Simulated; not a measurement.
In the unnamed program at the PBE level (PAW), C in the hexagonal phase (P6_3/mmc; C on 4e, C on 4f) relaxes to a = 2.518 Å, c = 8.305 Å. C on 4e has 4 nearest neighbours from 1.54 Å (tetrahedral); C on 4f has 4 nearest neighbours from 1.54 Å (tetrahedral).

The Kohn–Sham gap is 4.54 eV (indirect). The valence maximum lies on the Γ–A line, 2 % of the way from Γ and the conduction minimum on the Γ–M line, 82 % of the way from Γ (6 equivalent valleys). Electrons at the band edge weigh 0.21, 1.7, 2.0 mₑ (principal values).

The bulk modulus is 433 GPa.

The first step of the workflow began from a Materials Project structure, measured or hypothetical. Its sites differ from those of the usual phase in this space group: another stacking or structure type. The cell was relaxed with PBE under the symmetry of its start; its stability against distortions is not shown here.

Potentials: the later of the program's two PAW sets.
